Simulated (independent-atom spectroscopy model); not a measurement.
ErB₂C₂: photoelectron survey

Material: ErB₂C₂, density 7.09 g/cm³ (from a cell in the Crystallography Open Database). Peak areas are calculated for a homogeneous solid (computed cross sections, dipole angular factors, TPP-2M paths, tabulated binding energies of the elements, no chemical shifts). The TPP-2M gap parameter is set to 0, which shortens the paths if the solid is an insulator. Listed are full shells bound by more than 14 eV, with kinetic energy above 150 eV and area above 1 % of the strongest (a doublet is listed only if both partners pass the cuts on binding and kinetic energy, and then whole if its stronger partner passes 1 %); Auger lines and the 2s levels of N, O and F are left out, and shallow levels are bands in real solids.

Input settings:

```yaml
task: "xps"
elements: ["Er", "B", "C"]
counts: [1, 2, 2]
density: 7.09   # g/cm^3
photon_energy: 1486.7   # eV
source_analyser_angle: 45   # deg
valence_electrons: 23
tpp_gap_parameter: 0.0   # eV
```

Conditions: photon energy 1486.7 eV, 45° between source and analyser.

```
binding energy (eV)  assignment  relative intensity
               24.7    Er 5p3/2                 4.7
               31.4    Er 5p1/2                 2.3
               50.6       Er 5s                 2.3
              167.6       Er 4d               100.0
              188.0        B 1s                 6.8
              284.2        C 1s                13.2
              320.2    Er 4p3/2                30.9
              366.2    Er 4p1/2                13.4
              449.8       Er 4s                10.2
```

Q: How do the shares of the listed intensity compare with the atomic fractions?

A: Er: 89.1 % of the intensity, 20.0 % of the atoms; C: 7.2 % of the intensity, 40.0 % of the atoms; B: 3.7 % of the intensity, 40.0 % of the atoms. Subshell cross sections and mean free paths differ from peak to peak.
